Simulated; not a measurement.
The relaxed structure here is a generated cell of TiTe2: the first start was made by a random draw of sites in a space group, and the end was not matched to a known phase here, so it may be hypothetical. Known forms of TiTe2 include space group No. 164.

One stationary structure of TiTe₂. Space group Fm-3m (No. 225), AFLOW prototype AB2_cF12_225_a_c (C1, as in CaF2). Computed with PBEsol (plane waves to 420 eV, PAW, scalar-relativistic).

```xyz
3
Lattice="0.0000 3.3899 3.3899 3.3899 0.0000 3.3899 3.3899 3.3899 0.0000" Properties=species:S:1:pos:R:3 pbc="T T T"
Te     1.6950     1.6950     1.6950
Te     5.0849     5.0849     5.0849
Ti     3.3899     3.3899     3.3899
```

For TiTe2, the volume per atom is 25.97 Å³ and the density is 6.46 g/cm³. The band gap is zero (metallic). The density of states at the Fermi level is about 1.7 states/eV/atom (0.05 eV Fermi–Dirac broadening, 12×12×12 k-mesh) and the shortest distances is Te–Ti 2.94 Å; Te–Te 3.39 Å. The k-mesh is 12×12×12.

Band energies at high-symmetry points (eV from the Fermi level; labels of this space group; no spin-orbit coupling), from −5 eV up to 2.0 eV:

```tsv
point	energies
Γ	-4.40 -4.40 -4.40 -0.17 -0.17 -0.17 -0.16 -0.16
X	-4.75 -4.75 -1.14 -1.14 -0.51 0.29 1.09 1.99
U	-4.62 -4.40 -1.76 -1.25 0.02 0.33 0.88 1.17
K	-4.62 -4.40 -1.76 -1.25 0.02 0.33 0.88 1.17
L	-3.56 -3.56 -3.24 -2.72 -2.72 -2.50 0.06 0.06 1.07
W	-2.89 -2.89 -1.06 0.12 0.38 1.31 1.31 1.50
```

No spin polarisation in the result. A magnetic state may lie lower.

The run could not lose the symmetry of its start, so the end can be a saddle point.

All atoms sit on sites fixed by symmetry, so only the cell could relax.
